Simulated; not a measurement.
Input:

GdFeC2:
```
GdFeC2
1.0
    0.00000     2.27661    -2.99207
    0.00000     2.27661     2.99207
    3.69468     0.00000     0.00000
Gd Fe C
1 1 2
Direct
  0.00618   0.99382   0.00000
  0.60921   0.39079   0.50000
  0.14597   0.54635   0.50000
  0.45365   0.85403   0.50000
```
The run is spin-polarised.

This is the r²SCAN-relaxed structure.

**Question.** All from plane-wave PAW r²SCAN, unless another level is named. Give the magnetic order.

**Answer.** ferrimagnetic.

Space group Amm2. The first step of the workflow began from a Materials Project structure, measured or hypothetical; the Crystallography Open Database copy checked does not list it. Its standing as an ambient phase is unchecked. Symmetry was held in the r²SCAN relaxation, as lowered by the spin order; its stability against distortions is not shown here. Spin order of the final state: ferrimagnetic, chosen from 5 collinear starts compared on coarse meshes (ties went to the first, and starts can fall back to one state), not a proven ground state. Caveat: open 4f shells can settle in a state that is not the lowest. Other orbital occupations within this spin state were not tried. No Hubbard U is applied. Spin–orbit coupling is left out wherever it is not named.

Potentials: the later of the program's two PAW sets.
